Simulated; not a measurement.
**Zone-centre phonons of HCl at 2 GPa: input and output**

Computed with DFT PBE+D3(BJ), scalar-relativistic, plane waves, PAW.

It can be run as:
```bash
dft run input.yaml --threads 1 --pin off --backend cpu --events-out ev --progress --plain --runs-dir out  # memory cap (--max-ram) not shown
```

Input (bare energies are in eV):
```yaml
crystal:
  lattice:
    - [-1.8183180722, 1.8183148767, 2.4982258958]
    - [1.8183180722, -1.8183148767, 2.4982258958]
    - [1.8183180722, 1.8183148767, -2.4982258958]
  atoms:
    - { symbol: H, position: [0.7043135312, 0.7043135312, 0.0] }
    - { symbol: Cl, position: [0.9636864688, 0.9636864688, 0.0] }
basis:
  ecutwfc: 420
kpoints:
  mp_grid: { grid: [8, 8, 8] }
hamiltonian:
  xc: pbe
  dispersion: d3bj
scf:
  occupations: { method: fixed }
output:
  eigenvalues: true
phonons:
  method: dfpt
  dielectric: true
  rigid_motions: translations
  eigenvectors: true
```

Results section of the output:
```
--- Phonons (Γ-DFPT): 4 representative perturbations + reference, on 150 of 512 k-points (Σ response iterations 14) ---
  k mesh reduced under 2 symmetry operations, with k and −k counted as one. Each operation leaves every solved perturbation unchanged. A smaller set is not considered because the run solves the response ...
  ASR residual: 8.397e-5 → 0.000e0 eV/Å²; symmetrization residual: 2.977e-7 eV/Å²
  pairwise dispersion correction: d3bj (s6 = 1.0, s8 = 0.7875, a1 = 0.4289, a2_bohr = 4.4407), with the weights of each atom's references fixed at the reference crystal's, and the forces and stress that the weights' published response gives ...
  ASR residual per site (eV/Å²): 4.15e-5 8.40e-5
  Γ frequencies (cm⁻¹): 0.00 0.00 0.00 198.89 198.89 2786.72
  ε∞ (high-frequency dielectric tensor):
        2.506235    -0.000000     0.000000
       -0.000000     2.506235     0.000000
        0.000000     0.000000     2.609008
  ε⁰ (static dielectric tensor: ions relaxed, cell fixed):
        7.156964    -0.000000     0.000000
       -0.000000     7.156964    -0.000000
        0.000000    -0.000000     2.657075
  ε⁰ − ε∞ (ionic part):
        4.650729    -0.000000     0.000000
       -0.000000     4.650729    -0.000000
        0.000000    -0.000000     0.048067
  softest optical mode at Γ: 198.89 cm⁻¹; the repairs (sum rule, projections) moved no ω² at Γ by more than (3.42 cm⁻¹)²
  Born effective charges Z* (e; rows j = field, columns β = displacement):
    site 0:
         0.34795   -0.00000    0.00000
        -0.00000    0.34795    0.00000
         0.00000    0.00000    0.49564
    site 1:
        -0.34795    0.00000   -0.00000
         0.00000   -0.34795   -0.00000
        -0.00000   -0.00000   -0.49564
  Z* charge neutrality: 2.040e-5 e pre-enforcement
  k-mesh period / interband length: 29.1 Å / 1.22 Å = 23.94 at k = (0.0000, 0.0000, 0.0000), direct gap 5.222 eV — 14 or more, which is no proof of convergence
  optical modes at Γ without the LO–TO term, one row a degenerate level:
      ω (cm⁻¹) modes IR ((D/Å)²/amu)
        198.89      2             5.6994
       2786.72      1             5.7824
  optical modes at Γ + LO–TO along q̂ = [1.0000, 0.0000, 0.0000]:
      ω (cm⁻¹) modes IR ((D/Å)²/amu)
        198.89      1             2.8497
        336.09      1             2.8497
       2786.72      1             5.7824
  optical modes at Γ + LO–TO along q̂ = [0.0000, 1.0000, 0.0000]:
      ω (cm⁻¹) modes IR ((D/Å)²/amu)
        198.89      1             2.8497
        336.09      1             2.8497
       2786.72      1             5.7824
  optical modes at Γ + LO–TO along q̂ = [0.0000, 0.0000, 1.0000]:
      ω (cm⁻¹) modes IR ((D/Å)²/amu)
        198.89      2             5.6994
       2812.27      1             5.7824
```

Timing: the PBE+D3(BJ) phonon run behind this took 25 s of wall time on one thread (processor not recorded). The program was a development build.
